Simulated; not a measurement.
Input:

Input:
```yaml
crystal:
  lattice:
    - [-2.0173384379, 2.0173384379, 5.1230541801]
    - [2.0173384379, -2.0173384379, 5.1230541801]
    - [2.0173384379, 2.0173384379, -5.1230541801]
  atoms:
    - { symbol: Y, position: [0.0, 0.0, 0.0] }
    - { symbol: Cu, position: [0.75, 0.25, 0.5] }
    - { symbol: Cu, position: [0.25, 0.75, 0.5] }
    - { symbol: Ge, position: [0.6196861315, 0.6196861315, 0.0] }
    - { symbol: Ge, position: [0.3803138685, 0.3803138685, 0.0] }
kpoints:
  mp_grid: { grid: [14, 14, 14] }
hamiltonian:
  xc: r2scan
  pseudopotentials: { kind: paw }
scf:
  occupations: { method: gaussian, width: 0.05 }
relax:
  f_tol: 0.01
  max_steps: 60
  cell: { stress_tol: 0.015 }
output: { eigenvalues: true }
```

Output (shortened):

```
basis.fft_grid_basis auto: the FFT boxes are laid along the combinations [[1, 0, 1], [0, 1, 1], [0, 0, 1]] of the cell's own vectors, 4.035, 4.035 and 5.864 Å …
Pseudopotential: Y, paw, valence charge 11
Pseudopotential: Cu, paw, valence charge 19
Pseudopotential: Ge, paw, valence charge 14
Functional definition: r2SCAN
Crystal: 5 atoms, lattice volume = 83.396 Å³
Basis set: ecut = 500 eV, 2115 PW (Γ), FFT grids on a1+a3, a2+a3, a3, exchange–correlation on 120×120×180 points (64 copies of the dense FFT grid, shifted against one another)
Bands: 47, of which v1, the nominal top of the filled ones, is band 39 counted from 1 (38 counted from 0)
Symmetry: 16 space group operations
Space group: I4/mmm (ITA 139), of the structure as read, at distance tolerance 4.4e-5 Å
k-points: 244 of 2744
SCF iter   1: F=—  HF=-25730.830973 eV  |F-HF|=—  |Δ(HF+E_count)|=         —  Δρ=2.83e-2  dr2=5.67e-1  dr2_τ=1.15e-2  ethr=1.77e-3  ⟨swp⟩=5.9  Hψ=37699  notcnv=0  defer=108
preconditioner: auto → Kerker (q_TF=auto, 2.692 Å⁻¹)
SCF iter   2: F=—  HF=-25730.849562 eV  |F-HF|=—  |Δ(HF+E_count)|=   1.86e-2  Δρ=1.64e-2  dr2=1.24e-1  dr2_τ=3.50e-3  ethr=7.37e-4  ⟨swp⟩=2.1  Hψ=18390  notcnv=0  defer=509
SCF iter   3: F=—  HF=-25730.807165 eV  |F-HF|=—  |Δ(HF+E_count)|=   4.24e-2  Δρ=7.63e-3  dr2=8.00e-2  dr2_τ=1.99e-4  ethr=1.61e-4  ⟨swp⟩=2.0  Hψ=21918  notcnv=0  defer=509
SCF iter   4: F=—  HF=-25730.794566 eV  |F-HF|=—  |Δ(HF+E_count)|=   1.26e-2  Δρ=1.92e-3  dr2=7.67e-3  dr2_τ=1.46e-4  ethr=1.04e-4  ⟨swp⟩=2.0  Hψ=14906  notcnv=0  defer=521
SCF iter   5: F=—  HF=-25730.794520 eV  |F-HF|=—  |Δ(HF+E_count)|=   4.66e-5  Δρ=1.51e-3  dr2=1.87e-3  dr2_τ=2.79e-5  ethr=9.96e-6  ⟨swp⟩=2.9  Hψ=18264  notcnv=0  defer=521
SCF iter   6: F=—  HF=-25730.794685 eV  |F-HF|=—  |Δ(HF+E_count)|=   1.65e-4  Δρ=7.02e-4  dr2=6.47e-4  dr2_τ=2.53e-6  ethr=2.43e-6  ⟨swp⟩=2.0  Hψ=14497  notcnv=0  defer=521
SCF iter   7: F=—  HF=-25730.794669 eV  |F-HF|=—  |Δ(HF+E_count)|=   1.52e-5  Δρ=1.09e-4  dr2=1.45e-5  dr2_τ=5.15e-7  ethr=8.40e-7  ⟨swp⟩=2.0  Hψ=14947  notcnv=0  defer=521
SCF iter   8: F=—  HF=-25730.794661 eV  |F-HF|=—  |Δ(HF+E_count)|=   8.49e-6  Δρ=4.89e-5  dr2=3.94e-6  dr2_τ=1.01e-7  ethr=1.88e-8  ⟨swp⟩=2.0  Hψ=15805  notcnv=0  defer=521
SCF iter  10: F=-25730.794662 eV  HF=-25730.794662 eV  |F-HF|=6.89e-9  |Δ(HF+E_count)|=   1.31e-7  Δρ=4.99e-6  dr2=3.20e-8  dr2_τ=1.21e-10  ethr=1.30e-10  ⟨swp⟩=8.0  Hψ=46497  notcnv=0
SCF 1 converged in 10 iterations: F = -25730.794662 eV  dr2 = 3.20e-8
relax step   1: F+E_penalty+E_count = -25730.79466153 eV  Δ(F+E_penalty+E_count) = +0.000e0 eV  max|allowed force component| = 2.218e-3 eV/Å  Δτ_max = 0.0000 Å  P = +0.019 GPa  Ω = 83.396 Å³  (10 SCF iters, dr2 threshold 1.00e-7 eV, accepted)
Crystal: 5 atoms, lattice volume = 83.405 Å³
iter 1 solved again at ethr=2.06e-9 eV; its pass at ethr=3.10e-3 eV (dr2=1.59e-6 eV) is discarded
SCF iter   1: F=—  HF=-25730.794658 eV  |F-HF|=—  |Δ(HF+E_count)|=         —  Δρ=5.03e-5  dr2=1.43e-6  dr2_τ=1.48e-6  ethr=2.06e-9  ⟨swp⟩=2.0  Hψ=45582  notcnv=0
preconditioner: auto → Kerker (q_TF=auto, 2.692 Å⁻¹)
SCF iter   2: F=—  HF=-25730.794660 eV  |F-HF|=—  |Δ(HF+E_count)|=   2.13e-6  Δρ=3.63e-5  dr2=5.37e-7  dr2_τ=1.09e-8  ethr=1.86e-9  ⟨swp⟩=2.0  Hψ=20854  notcnv=0
SCF iter   3: F=—  HF=-25730.794660 eV  |F-HF|=—  |Δ(HF+E_count)|=   1.65e-7  Δρ=9.65e-6  dr2=6.79e-8  dr2_τ=7.53e-10  ethr=6.98e-10  ⟨swp⟩=2.0  Hψ=18557  notcnv=0
SCF iter   4: F=—  HF=-25730.794660 eV  |F-HF|=—  |Δ(HF+E_count)|=   7.01e-9  Δρ=3.38e-6  dr2=6.64e-9  dr2_τ=2.61e-10  ethr=8.81e-11  ⟨swp⟩=2.0  Hψ=14676  notcnv=0
SCF iter   5: F=—  HF=-25730.794660 eV  |F-HF|=—  |Δ(HF+E_count)|=   8.60e-9  Δρ=3.04e-6  dr2=4.58e-9  dr2_τ=4.51e-11  ethr=4.10e-12  ⟨swp⟩=4.0  Hψ=36265  notcnv=0
SCF iter   6: F=-25730.794660 eV  HF=-25730.794660 eV  |F-HF|=2.55e-10  |Δ(HF+E_count)|=   1.94e-9  Δρ=5.51e-7  dr2=2.54e-10  dr2_τ=4.53e-12  ethr=4.10e-12  ⟨swp⟩=4.0  Hψ=35199  notcnv=0
SCF 2 converged in 6 iterations: F = -25730.794660 eV  dr2 = 2.54e-10
relax step   2: F+E_penalty+E_count = -25730.79465985 eV  Δ(F+E_penalty+E_count) = +1.676e-6 eV  max|allowed force component| = 1.618e-3 eV/Å  Δτ_max = 0.0001 Å  P = +0.006 GPa  Ω = 83.405 Å³  energy of the carried Pulay correction = -4.021e-6 eV  (6 SCF …
Crystal: 5 atoms, lattice volume = 83.405 Å³
iter 1 solved again at ethr=3.24e-8 eV; its pass at ethr=3.10e-3 eV (dr2=2.49e-5 eV) is discarded
SCF iter   1: F=—  HF=-25730.794663 eV  |F-HF|=—  |Δ(HF+E_count)|=         —  Δρ=7.30e-7  dr2=2.37e-10  dr2_τ=8.70e-11  ethr=3.24e-8  ⟨swp⟩=3.6  Hψ=68979  notcnv=0
preconditioner: auto → Kerker (q_TF=auto, 2.692 Å⁻¹)
SCF iter   2: F=—  HF=-25730.794663 eV  |F-HF|=—  |Δ(HF+E_count)|=   2.68e-7  Δρ=6.48e-7  dr2=3.83e-10  dr2_τ=1.39e-11  ethr=1.00e-12  ⟨swp⟩=3.3  Hψ=26722  notcnv=0
SCF iter   3: F=—  HF=-25730.794663 eV  |F-HF|=—  |Δ(HF+E_count)|=  8.73e-11  Δρ=3.08e-7  dr2=7.33e-11  dr2_τ=1.78e-12  ethr=1.00e-12  ⟨swp⟩=2.6  Hψ=18714  notcnv=0
SCF iter   4: F=—  HF=-25730.794663 eV  |F-HF|=—  |Δ(HF+E_count)|=  8.37e-11  Δρ=5.65e-7  dr2=2.19e-10  dr2_τ=1.14e-12  ethr=1.00e-12  ⟨swp⟩=2.0  Hψ=14279  notcnv=0  recentre
SCF iter   5: F=—  HF=-25730.794663 eV  |F-HF|=—  |Δ(HF+E_count)|=  1.09e-11  Δρ=2.33e-7  dr2=2.88e-11  dr2_τ=1.88e-13  ethr=1.00e-12  ⟨swp⟩=2.0  Hψ=13171  notcnv=0
SCF iter   6: F=—  HF=-25730.794663 eV  |F-HF|=—  |Δ(HF+E_count)|=  3.64e-12  Δρ=1.01e-7  dr2=9.39e-12  dr2_τ=2.48e-13  ethr=1.00e-12  ⟨swp⟩=1.0  Hψ=11468  notcnv=0
SCF iter   7: F=-25730.794663 eV  HF=-25730.794663 eV  |F-HF|=1.09e-11  |Δ(HF+E_count)|=  1.09e-11  Δρ=3.31e-8  dr2=8.31e-13  dr2_τ=1.57e-14  ethr=1.00e-12  ⟨swp⟩=4.1  Hψ=46622  notcnv=0
SCF 3 converged in 7 iterations: F = -25730.794663 eV  dr2 = 8.31e-13
relax step   3: F+E_penalty+E_count = -25730.79466281 eV  Δ(F+E_penalty+E_count) = -2.955e-6 eV  max|allowed force component| = 1.622e-3 eV/Å  Δτ_max = 0.0000 Å  P = +0.006 GPa  Ω = 83.405 Å³  stress off target by 9.71e-3 GPa  SCF on the basis re-selected at …
basis re-selected at this cell: Δ(F+E_penalty+E_count) = -2.955e-6 eV, ΔP = +0.000 GPa vs the last step
the relaxation is at rest under the 16 symmetry operations that the run kept from its start: a minimum is not shown …
SCF converged after 7 iterations
Stability not checked: this state was not tested for a lower state beside it, because too few of the mixer's solves of this state at the end of the SCF gave a …
Free energy (F): -25730.794663 eV
Harris-Foulkes:  -25730.794663 eV  (|F-HF|=1.09e-11)
Internal energy: -25730.793084 eV  (E = F + TS)
E sigma→0 (E₀):  -25730.793874 eV
Entropy (-TS):   -0.001579 eV (-0.316 meV/atom)
Fermi energy:    13.819180 eV
--- Per-component energies (eV) ---
  E_band       = -1153.853998
  E_kinetic    = 1129.326059
  E_local      = -15305.951702  (includes V_loc(G=0)·N_el)
  E_nonlocal   = 1680.618516
  E_hartree    = 6800.124497
  E_xc         = -477.038558
  E_vxc        = -612.127264  (∫ρ·V_xc dr)
  E_paw        = -10266.618929  (= ΣΔE_a)
  E_vpaw       = -1684.091705  (= ΣTr[D̂ρ^β])
  E_aug_tail   = 0.000328  (compensation charges beyond the density's cutoff)
  E_vtau       = 38.122886  (kinetic-family band-sum trace: ∫τ·v_τ [+ j·A + Jᵃ·Aᵃ] dr)
  E_ewald      = -9288.325594
  E_core_change = -2.927701  (= ΣΔE_core)
  E_smearing   = -0.001579  (= −TS)
  E_closure    =  0.000000  (closes the sum)
  Σ components = -25730.794663   (vs F -25730.794663, Δ=0.00e0)
  [band-id]    e_kinetic+e_local+e_nonlocal+2·e_hartree+e_vxc+e_vpaw+e_augmentation_tail+e_vtau = -1153.853889   (vs E_band -1153.853998, Δ=1.09e-4)
--- Forces (eV/Å), atoms counted from 1 ---
  atom   1  Y      0.00000000     0.00000000     0.00000000
  atom   2  Cu     0.00000000     0.00000000     0.00000000
  atom   3  Cu     0.00000000     0.00000000     0.00000000
  atom   4  Ge     0.00000000     0.00000000    -0.00162216
  atom   5  Ge     0.00000000     0.00000000     0.00162216
  max |Σ_I F_I| component: 2.78e-17 eV/Å
--- Stress (GPa, compression-positive) ---
        0.004331       0.000000       0.000000
        0.000000       0.004331       0.000000
        0.000000       0.000000       0.009713
  P = ⅓ Tr σ = 0.0061 GPa (0.061 kbar)
--- Band table (eV; the first three rows and the last of 244) ---
  k-point 0: bands = ["-103.2995", "-103.2977", "-59.1359", "-59.1333", "-59.1175", "-59.1175", "-59.1032", "-59.1032", "-30.6738", "-11.4032", "-11.3212", "-11.3212", "-11.2342", "-11.2236", "-11.2234", "-11.2187", "-11.2187", "-11.2053", "-11.1706", …
  k-point 1: bands = ["-103.2994", "-103.2977", "-59.1359", "-59.1334", "-59.1175", "-59.1167", "-59.1039", "-59.1031", "-30.6733", "-11.4031", "-11.3216", "-11.3203", "-11.2339", "-11.2254", "-11.2229", "-11.2188", "-11.2185", "-11.2056", "-11.1695", …
  k-point 2: bands = ["-103.2993", "-103.2978", "-59.1357", "-59.1335", "-59.1177", "-59.1145", "-59.1061", "-59.1029", "-30.6718", "-11.4031", "-11.3226", "-11.3184", "-11.2329", "-11.2299", "-11.2218", "-11.2190", "-11.2180", "-11.2069", "-11.1666", …
  k-point 243: bands = ["-103.2995", "-103.2977", "-59.1360", "-59.1333", "-59.1175", "-59.1175", "-59.1032", "-59.1032", "-30.6737", "-11.4056", "-11.3261", "-11.3261", "-11.2378", "-11.2198", "-11.2192", "-11.2130", "-11.2130", "-11.2096", "-11.1641", …
--- Relaxed structure (2 steps of the walk, 2 accepted, 1 SCFs on fresh bases) ---
  F+E_penalty+E_count = -25730.79466281 eV   max|allowed force component| = 1.622e-3 eV/Å   (the final SCF, on the basis selected at the relaxed cell)
  cell:  # Å, volume = 83.4050 Å³
    - [-2.0172618634811252, 2.0172618634811252, 5.1239787296960255]
    - [2.0172618634811252, -2.0172618634811252, 5.1239787296960255]
    - [2.0172618634811252, 2.0172618634811252, -5.1239787296960255]
  atoms:
    - { symbol: Y, position: [0.0, 0.0, 0.0] }
    - { symbol: Cu, position: [0.7500000000000001, 0.24999999999999994, 0.5000000000000001] }
    - { symbol: Cu, position: [0.24999999999999994, 0.7500000000000001, 0.5000000000000001] }
    - { symbol: Ge, position: [0.6196737811868693, 0.6196737811868693, 0.0] }
    - { symbol: Ge, position: [0.3803262188131308, 0.3803262188131308, 0.0] }
```

Cost: around 8 core-minutes (rough) on shared cores.

The workflow started from a Materials Project entry (that database holds measured and hypothetical structures alike); the Crystallography Open Database copy checked does not list it. Its standing as an ambient phase is unchecked. Symmetry was held in the r²SCAN relaxation; its stability against distortions is not shown here. The run is not spin-polarised. Spin–orbit coupling is left out wherever it is not named.

Potentials: the later of the program's two PAW sets.

The program is a plane-wave DFT code.
